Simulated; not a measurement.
A short materials screen. A metal film that reacts with Si consumes substrate; on a shallow junction the depth consumed per thickness of contact matters as much as the driving force.

NiSi serves as the reference. 5 nm of metal is deposited and fully reacted. All products have no gap at this level.

Computed with a plane-wave PAW program. volume per atom: r²SCAN, relaxed cell; metal volume, Si volume: r²SCAN, the element in its room-temperature structure; ΔH_f: r²SCAN, 0 K, against the elements in the same set-up, no fitted corrections.

Runs started from generated or typed cells of the structure named: CoSi2; NiSi. Not checked to be the ambient phase: YSi2 (P6/mmm, hP3). No claim is made that these are known or stable phases: V5Si3 (I4/mcm, tI32). Over 15 meV/atom above the lowest phase of their formula at hand: YSi2 (P6/mmm, hP3) (17 meV/atom, r²SCAN). Run without spin polarisation: CoSi2, V5Si3 (I4/mcm, tI32), NiSi. Spin–orbit coupling is left out unless named. ΔH_f counts from the lowest computed solid of each element: Co (P6_3/mmc, double hcp, ferromagnetic; it came out below the usual hcp in these runs), Ni (Fm-3m, ferromagnetic), Si (Fd-3m), V (Im-3m), Y (P6_3/mmc).

```
crystal                 Si atoms per metal atom  V (Å³/atom)  V of the metal (Å³/atom)  V of Si (Å³/atom)  ΔH_f (eV/atom)
----------------------  -----------------------  -----------  ------------------------  -----------------  --------------
CoSi2 (Fm-3m)                             2.000        12.51                     10.61              20.17          −0.406
YSi2 (P6/mmm, hP3)                        2.000        19.13                     33.49              20.17          −0.564
V5Si3 (I4/mcm, tI32)                      0.600        12.83                     13.26              20.17          −0.622
NiSi (Pnma), reference                    1.000        11.90                     10.52              20.17          −0.477
```

Definitions used: Si consumed = metal thickness × y × V(Si)/V(metal); product = metal thickness × (1 + y) × V/V(metal); ratio = consumed/product; volume change = product/(metal + consumed) − 1.

Question: Work out Si consumed, product thickness, Si consumed per nm of product and volume change for YSi2 (P6/mmm, hP3).

Answer: 
- Si consumed: 5 × 2.000 × 20.17/33.49 = 6.02 nm
- product thickness: 5 × (1 + 2.000) × 19.13/33.49 = 8.57 nm
- Si consumed per nm of product: 6.02/8.57 = 0.70
- volume change: 100 × (8.57/(5 + 6.02) − 1) = −22 %

Question: Which order results for Si consumed per nm of product (lowest first)?

Answer: The same steps for every row:

```tsv
crystal	Si consumed (nm)	product thickness (nm)	consumed per nm of product	volume change (%)
CoSi2 (Fm-3m)	19.01	17.69	1.07	−26
YSi2 (P6/mmm, hP3)	6.02	8.57	0.70	−22
V5Si3 (I4/mcm, tI32)	4.56	7.74	0.59	−19
NiSi (Pnma), reference	9.59	11.31	0.85	−22
```

In order of Si consumed per nm of product, lowest first: V5Si3 (I4/mcm, tI32) (0.59 ± 0.019), YSi2 (P6/mmm, hP3) (0.70 ± 0.022), NiSi (0.85 ± 0.027), CoSi2 (1.07 ± 0.034). The ± follows from allowances picked for this note (volume per atom 1 %, 3 % for the model), carried to first order and added in quadrature; ≈ joins neighbours closer than their two ± added in quadrature. On this figure 2 of 3 candidates do clearly better than the reference.

Which phase forms first is kinetic; barrier heights, resistivities and agglomeration are not treated. Phases over 50 meV/atom above the lowest one at hand were not drawn (by r²SCAN where it compared them, else by the largest value; a layered or molecular lowest phase counts only with a dispersion term); other phases could lie lower still. The rows are a sample and no shortlist: familiar crystals first, some related and some not, whatever their agreement with measurement; tables with many equal figures were not kept. Limits of the draw: ΔH_f under −0.03 eV/atom; for ΔH_f, runs without a dispersion term, no Mn, and, Co apart, elements whose lowest cell is their usual one. As a rule kept out of such tables: 4f compounds, open-shell compounds run without a Hubbard term, cells found unstable in the tests at hand, cells close to a higher symmetry, and runs set to a pressure or over 12 % in volume from the crystal's fullest run.
